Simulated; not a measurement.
BP (zinc blende, F-43m), the unnamed program at the PBEsol level (PAW). The conduction-band minimum lies on the Γ–X line, 83 % of the way from Γ, with 6 equivalent valleys. Second derivatives d²E/dk² of the lowest band at one valley (eV·Å²), along Cartesian directions:

| direction | d²E/dk² |
|---|---|
| [100] | 5.968 |
| [010] | 34.28 |
| [001] | 34.28 |
| [110] | 20.13 |
| [101] | 20.13 |
| [011] | 34.19 |

Find the principal effective masses, the density-of-states mass and the conductivity mass.

Off-diagonal terms follow from H_xy = H[110] − (H_xx + H_yy)/2, and m*/mₑ = 7.620 eV·Å² over each eigenvalue: 0.22, 0.22, 1.3. One valley's DOS mass (m₁m₂m₃)^(1/3) = 0.40, conductivity mass 3/(Σ 1/mᵢ) = 0.31 mₑ.

What effective density of states Nc follows at 300 K for parabolic valleys?

Nc = 2.509e19 × 6 × (0.40)^(3/2) ≈ 3.8e19 cm⁻³.

The cell was relaxed with PBEsol under the symmetry of its start.

Potentials: the earlier of the program's two PAW sets. The files were generated under PBE; for other functionals the program regenerates the frozen cores, and for LDA and PBEsol the local potential too.

Edges and masses are those of Kohn–Sham bands, whose gap is no quasiparticle gap.
